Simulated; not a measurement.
FGe:
```xyz
4
Lattice="4.1688 0.0000 0.0000 -2.0844 3.6103 0.0000 0.0000 0.0000 34.0000" Properties=species:S:1:pos:R:3 pbc="T T F"
Ge     0.0000     2.4069    16.7004
Ge     2.0844     1.2034    17.2996
F      0.0000     2.4069    14.9563
F      2.0844     1.2034    19.0437
```
The layer is periodic in x and y and isolated along z.

Relaxed with r²SCAN+D4.

Problem. All from the unnamed program at the r²SCAN+D4 level (PAW), unless another level is named. Give the HSE06 ionisation potential.

Solution. 7.61 eV.

Problem. And the hole effective mass, in the valley at Γ?

Solution. band 1: 0.58 mₑ; band 2: 0.024 mₑ.

Problem. Next, the hole effective mass with spin–orbit coupling, in the valley at Γ?

Solution. 0.036 mₑ.

Problem. What about the ionisation potential (Kohn–Sham)?

Solution. 7.22 eV.

Problem. Predict the electron effective mass with spin–orbit coupling, in the valley at Γ.

Solution. 0.023 mₑ.

Space group P-3m1 (capped honeycomb (chair)-type). The layer was typed in or built on a layer type; whether it exists free-standing was not checked. Symmetry was held in the r²SCAN+D4 relaxation; its stability against distortions is not shown here. Spin–orbit coupling is left out wherever it is not named.

Potentials: the later of the program's two PAW sets.

Edges and masses are those of Kohn–Sham bands, whose gap is no quasiparticle gap.
